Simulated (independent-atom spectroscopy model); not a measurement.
Calculated thin-foil intensities (RBEB ionisation, xraylib yields and rates) for an ideal detector. Only a fixed set of main lines is modelled (Kα, Kβ; from Sc Lℓ, Lη, Lα, Lβ1-4,6,15, Lγ1-3; from Gd Mα and Mβ, which are rough), and Siegbahn partners within 80 eV are merged at their weighted mean. Lines under 0.5 % are left out. Conditions: 200 keV beam, spectrum up to 40 keV.

Task: Every element of the compound shows at least one peak. Which elements are present, and in what ratio?

```
energy (keV)  relative intensity
       0.525               100.0
       0.556                 2.8
       0.568                0.82
       0.637                21.1
       0.648                 6.5
       0.720                 1.3
       1.204                 2.9
       1.245                 1.1
       1.379                65.8
       1.419                28.1
       1.490                 3.9
       5.895                33.4
       6.490                 4.5
      11.208                49.7
      12.494                 7.5
```

In this model the signal per atom, relative to the largest, is 0.499 for the peak at 0.525, 1.00 for the peak at 5.895, 0.985 for the peak at 1.379.

Result: MnSe₂O₆. Assignments: 0.525 O Kα1,2, 0.556 Mn Lℓ, 0.568 Mn Lη, 0.637 Mn Lα1,2, 0.648 Mn Lβ1, 0.720 Mn Lβ3,4, 1.204 Se Lℓ, 1.245 Se Lη, 1.379 Se Lα1,2, 1.419 Se Lβ1, 1.490 Se Lβ3,4, 5.895 Mn Kα1,2, 6.490 Mn Kβ1,3, 11.208 Se Kα1,2, 12.494 Se Kβ1,3. Intensity over signal per atom gives O 100.0/0.499 ≈ 200, Mn 33.4/1.00 ≈ 33, Se 65.8/0.985 ≈ 67, in the ratio 6 : 1 : 2.
